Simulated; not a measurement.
Input and command of a plane-wave DFT calculation:

```yaml
crystal:
  lattice:
    - [4.8922830212, 0.0, 0.0]
    - [0.0, 3.408215612, 6.4178418409]
    - [0.0, -3.408215612, 6.4178418409]
  atoms:
    - { symbol: Ba, position: [0.5, 0.6816403438, 0.6816403438] }
    - { symbol: Cd, position: [0.5, 0.6680543067, 0.1529610669] }
    - { symbol: Cd, position: [0.5, 0.1529610669, 0.6680543067] }
    - { symbol: Cd, position: [0.0, 0.824473352, 0.3266229253] }
    - { symbol: Cd, position: [0.0, 0.3266229253, 0.824473352] }
    - { symbol: Cd, position: [0.0, 0.3498421555, 0.3498421555] }
    - { symbol: Cd, position: [0.0, 0.8517797624, 0.8517797624] }
    - { symbol: Sn, position: [0.5, 0.1446210875, 0.1446210875] }
basis:
  ecutwfc: 420
kpoints:
  mp_grid: { grid: [4, 4, 4] }
hamiltonian:
  xc: pbesol
scf:
  occupations: { method: gaussian, width: 0.1 }
output:
  forces: true
  stress: true
  eigenvalues: true
```

```bash
dft run input.yaml --threads 1 --pin off --max-ram 2560MiB --backend cpu --events-out ev --progress --plain --runs-dir out
```

Processor: Intel(R) Xeon(R) Processor @ 2.70GHz, 1 thread, on a host shared with other jobs.

Question: Estimate time, memory and problem size.

Answer: About 43 s on 1 thread of Intel(R) Xeon(R) Processor @ 2.70GHz, with other jobs on the host, peak memory 0.64 GiB. It solves 87 bands at 21 k points (the mesh reduced by the symmetry that the task leaves, which can be less than the crystal's) with about 4179 plane waves, in 8 SCF iterations.
